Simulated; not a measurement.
SiO₂ in space group P4_12_12 (No. 92; Si on 4a, O on 8b) under volume change, PBE in a plane-wave PAW code, shape and atoms relaxed at each volume.

```tsv
V (Å³/atom)	E − E(relaxed) (meV/atom)	P (GPa)	gap on the k-mesh (eV)
13.914	6.9	1.71	5.65
14.373	2.9	1.07	5.61
14.832	0.7	0.51	5.56
15.291	0.0	0.01	5.51
15.749	…	…	…
16.208	…	…	…
16.667	5.5	-1.20	5.39
```

Question: Some entries are withheld; supply them.

Answer: 
- 15.749, E − E(relaxed) (meV/atom): 0.6
- 15.749, P (GPa): -0.45
- 15.749, gap on the k-mesh (eV): 5.47
- 16.208, E − E(relaxed) (meV/atom): 2.5
- 16.208, P (GPa): -0.83
- 16.208, gap on the k-mesh (eV): 5.43

Question: What does a third-order Birch–Murnaghan fit give for V₀, B₀ and B′?

Answer: V₀ = 15.29 Å³/atom, B₀ = 15.8 GPa, B′ = 2.9.

Question: How does the gap respond to pressure near equilibrium?

Answer: dE_g/d ln V ≈ -1.5 eV, so dE_g/dP = −(dE_g/d ln V)/B₀ ≈ 94 meV/GPa (for the gap sampled on this mesh).

The cell was relaxed with PBE under the symmetry of its start.

Potentials: the later of the program's two PAW sets.
